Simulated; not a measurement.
Relaxed hypothetical SiGe (CsCl type):

```xyz
4
Lattice="6.3995 0.0000 0.0000 3.1998 3.1998 0.0000 0.0000 0.0000 3.1998" Properties=species:S:1:pos:R:3 pbc="T T T"
Ge     0.0000     0.0000     0.0000
Ge     3.1998     0.0000     0.0000
Si     1.5999     1.5999     1.5999
Si     4.7996     1.5999     1.5999
```

The atoms are displaced by Q × the pattern below (from a DFPT mode at M = (0.5, 0.5, 0.0), largest move 1; Q in Å), at fixed cell. (q is in reciprocal vectors of the primitive cell; the cell shown is doubled to hold the pattern.)

| atom | x | y | z |
|---|---|---|---|
| Ge1 | 0.000 | 0.000 | -1.000 |
| Ge2 | 0.000 | 0.000 | 1.000 |

Atoms not listed stay in place.

The numbers are results of PBEsol (plane waves to 420 eV, PAW, scalar-relativistic), not measurements. k mesh 15×15×15 (Γ-centred), Fermi-Dirac smearing 0.05 eV. The energy includes the smearing's −TS. With partly filled bands, energies and forces of such displacements shift with the k mesh and the smearing. SiGe was placed on the CsCl prototype; in this space group it isn't among the measured cells at hand, so it is a hypothetical phase, unless it forms under other conditions. SiGe was relaxed with its symmetry unable to fall. The zero of ΔE is the undisplaced structure. The undisplaced structure's total energy moves by several meV/cell between k meshes, so small differences in ΔE hold for this mesh only.

```tsv
Q (Å)	ΔE (meV/cell)
-0.660	101.7
-0.550	-24.8
-0.440	-83.0
-0.330	-83.7
-0.220	-50.7
-0.110	withheld
0.000	0.0
0.110	withheld
0.220	-50.7
0.330	-83.7
0.440	-83.0
0.550	-24.8
0.660	101.7
```

Problem. Fit an even polynomial form (powers 2, 4, 6) to the given rows and predict ΔE at Q = -0.110.

Solution. Least squares on the 11 given rows: ΔE = (-1272)·Q² + (5039)·Q⁴ + (-3635)·Q⁶, in meV/cell with Q in Å; root-mean-square residual 0.46 meV/cell. At -0.110 the fit gives -14.7 meV/cell; the calculation gives -15.9 meV/cell, so the interpolation is off by 1.2 (+7.5 %), a miss small enough to come from the k mesh as well as from the form of the fit. The quadratic term alone would give -15.4 meV/cell: it is negative, as the undisplaced cell is unstable along this move.

(A displaced cell: forces are minus the slopes of the energy, force constants its curvatures, and phonons follow from these.)
